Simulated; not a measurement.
Mo:
```xyz
1
Lattice="-1.5647 1.5647 1.5647 1.5647 -1.5647 1.5647 1.5647 1.5647 -1.5647" Properties=species:S:1:pos:R:3 pbc="T T T"
Mo     0.0000     0.0000     0.0000
```

Relaxed with PBEsol. Special points in fractions of this cell's reciprocal vectors: Γ (0.000, 0.000, 0.000); H (0.500, -0.500, 0.500); N (0.000, 0.000, 0.500); P (0.250, 0.250, 0.250).

Task: List the band energies nearest the Fermi level at these points for PBEsol in a plane-wave PAW code.

Result: In eV from the Fermi level; about four levels below and three above (degenerate sets whole), none deeper than 8.9 eV; … stands for higher levels left out; points with the same levels are listed once.

```csv
k,below,above
Γ,-7.36 -1.43 -1.43 -1.43,…
H,-5.64 -5.64,…
N,-5.49 -3.53,1.66 1.71 …
P,-2.70 -2.70 -2.70,…
```

Space group Im-3m (bcc (W type)). The PBEsol relaxation kept the symmetry of its start. No spin polarisation was allowed. Spin–orbit coupling is left out wherever it is not named.

Potentials: the earlier of the program's two PAW sets. The files were generated under PBE; for other functionals the program regenerates the frozen cores, and for LDA and PBEsol the local potential too.
